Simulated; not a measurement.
Total density of states per atom from DFT-r²SCAN with PAW potentials, in 0.25 eV bins, energy from the Fermi level:

| E (eV) | states/eV/atom |
|---|---|
| -6.85 | 0.00 |
| -6.60 | 0.03 |
| -6.35 | 0.06 |
| -6.10 | 0.09 |
| -5.85 | 0.18 |
| -5.60 | 2.95 |
| -5.35 | 5.89 |
| -5.10 | 7.18 |
| -4.85 | 3.09 |
| -4.60 | 1.26 |
| -4.35 | 0.20 |
| -4.10 | 0.20 |
| -3.85 | 0.22 |
| -3.60 | 0.23 |
| -3.35 | 0.26 |
| -3.10 | 0.31 |
| -2.85 | 0.34 |
| -2.60 | 0.39 |
| -2.35 | 0.42 |
| -2.10 | 0.42 |
| -1.85 | 0.32 |
| -1.60 | 0.23 |
| -1.35 | 0.23 |
| -1.10 | 0.27 |
| -0.85 | 0.39 |
| -0.60 | 1.65 |
| -0.35 | 25.9 |
| -0.10 | 1.28 |
| 0.15 | 0.95 |
| 0.40 | 0.59 |
| 0.65 | 0.54 |
| 0.90 | 0.56 |
| 1.15 | 0.57 |
| 1.40 | 0.58 |
| 1.65 | 0.68 |
| 1.90 | 1.28 |
| 2.15 | 0.27 |
| 2.40 | 0.18 |
| 2.65 | 0.72 |
| 2.90 | 1.11 |
| 3.15 | 0.92 |
| 3.40 | 0.80 |
| 3.65 | 0.97 |
| 3.90 | 0.96 |
| 4.15 | 0.73 |
| 4.40 | 0.57 |
| 4.65 | 0.63 |

### Question
Which of these materials gives this?
A. GdZn, CsCl type
B. YbAg, CsCl type
C. RbAg3S2, C2/m (Pearson symbol mS24)
D. Yb3PbO, anti-perovskite

### Answer
B, YbAg, CsCl type. Within 0.5 eV of the Fermi level: Yb 4f 92 %, Yb 5d 5 %. Projections are on Löwdin-orthogonalised atomic valence shells; empty p or d shells of many metals are not among them.

Space group Pm-3m (CsCl type). The workflow started from an entry of the Crystallography Open Database (COD), which files this formula under 2 space groups. Whether it is the stable phase at ambient conditions was not checked. Symmetry was held in the r²SCAN relaxation; its stability against distortions is not shown here. The workflow began spin-polarised and lost its moments. The 4f shell is in the valence. No Hubbard U is applied. Spin–orbit coupling is left out wherever it is not named.

Potentials: the later of the program's two PAW sets.
